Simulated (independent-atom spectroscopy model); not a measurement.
## Sr₂H₅Rh: microprobe k-ratios

Material: Sr₂H₅Rh, density 4.257 g/cm³ (from a DFT-relaxed cell). k-ratios are calculated against notional pure-element standards by Monte Carlo with 8000 tracks; absorption is included, secondary fluorescence is not, and H to Be give no line.

Beam 5 keV at normal incidence, take-off angle 40°.

```
 line  mass share (%)  k-ratio  k / mass fraction  escaping fraction  mean depth (nm)
Sr Lα            61.9    0.585               0.95               0.96               57
Rh Lα            36.3    0.329               0.91               0.96               45
```

Run: 0.19 s of CPU time on 1 thread of Intel(R) Xeon(R) Processor @ 2.60GHz (shared host), peak memory 0.87 GiB. The time includes the standards where they had not yet been cached.
